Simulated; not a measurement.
In PBEsol (plane waves, PAW), Ag in the diamond structure (Fd-3m) relaxes to a = 6.041 Å. Ag has 4 nearest neighbours from 2.62 Å (tetrahedral).

Electronic character: metallic (no gap). Gap from PBEsol with spin–orbit coupling: none (metallic).

An equation-of-state fit gives a bulk modulus of 41.5 GPa. The relaxed-ion elastic constants in GPa are C11 = 33.1, C12 = 45.4, C44 = -13.3. The highest mode at Γ lies at 166 cm⁻¹.

The start of the workflow was typed in or built on a structure type; neither database checked (COD, Materials Project) lists it. It is not the phase usual at ambient conditions (space group No. 225). The cell was relaxed with PBEsol under the symmetry of its start. At this level the phase is mechanically unstable. No spin polarisation was allowed. As this level gives no gap, shear constants depend on the k-mesh and smearing (Fermi–Dirac, 0.1 eV here). As this level gives no gap, phonon frequencies hold no LO–TO term and depend on the k-mesh and smearing (Fermi–Dirac, 0.1 eV here). Scalar-relativistic: spin–orbit coupling is off unless named, which matters more the heavier the elements.

Potentials: the earlier of the program's two PAW sets. The files were generated under PBE; for other functionals the program regenerates the frozen cores, and for LDA and PBEsol the local potential too.
